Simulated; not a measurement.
HgSe:
```cif
data_HgSe
_chemical_formula_sum 'Se1 Hg1'
_space_group_name_H-M_alt 'P 1'
_space_group_IT_number 1
_cell_length_a 4.37220
_cell_length_b 4.37220
_cell_length_c 4.37220
_cell_angle_alpha 60.000
_cell_angle_beta 60.000
_cell_angle_gamma 60.000
loop_
_space_group_symop_operation_xyz
  'x, y, z'
loop_
_atom_site_label
_atom_site_type_symbol
_atom_site_fract_x
_atom_site_fract_y
_atom_site_fract_z
_atom_site_occupancy
Se1 Se 0.75000 0.75000 0.75000 1
Hg1 Hg 0.00000 0.00000 0.00000 1
```

Relaxed with r²SCAN.

Problem. Decompose the optical modes at the zone centre into irreducible representations, and say which are infrared and Raman allowed.

Solution. Point group -43m: Γ_opt = T2. Infrared: T2. Raman: T2.

Problem. Assign frequencies (DFPT, r²SCAN (plane waves, PAW)).

Solution. T2 116 cm⁻¹.

Space group F-43m (zinc blende). Symmetry was held in the r²SCAN relaxation; of distortions, only those at the zone centre were tested. As this level gives no gap, phonon frequencies hold no LO–TO term and depend on the k-mesh and smearing (Fermi–Dirac, 0.1 eV here). Scalar-relativistic: spin–orbit coupling is off unless named, which matters more the heavier the elements.

Potentials: the later of the program's two PAW sets.
